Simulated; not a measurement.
La:
```
La
1.0
    6.44891     0.00000     0.00000
    0.00000     6.44891     0.00000
    0.00000     0.00000    26.00000
La
4
Cartesian
  1.13925   4.36370  13.00000
  5.30965   2.08520  13.00000
  2.08520   1.13925  13.00000
  4.36370   5.30965  13.00000
```
The layer is periodic in x and y and isolated along z.

Relaxed with PBE.

**Question.** All from DFT-PBE with PAW potentials, unless another level is named. Give the electronic character.

**Answer.** metallic.

**Question.** Predict the gap with spin–orbit coupling.

**Answer.** none.

**Question.** Next, the work function?

**Answer.** 3.20 eV.

Space group P4/mbm. The layer was typed in or built on a layer type; whether it exists free-standing was not checked. It is flat by the symmetry kept. The PBE relaxation kept the symmetry of its start; its stability against distortions is not shown here. Scalar-relativistic: spin–orbit coupling is off unless named, which matters more the heavier the elements.

Potentials: the later of the program's two PAW sets.
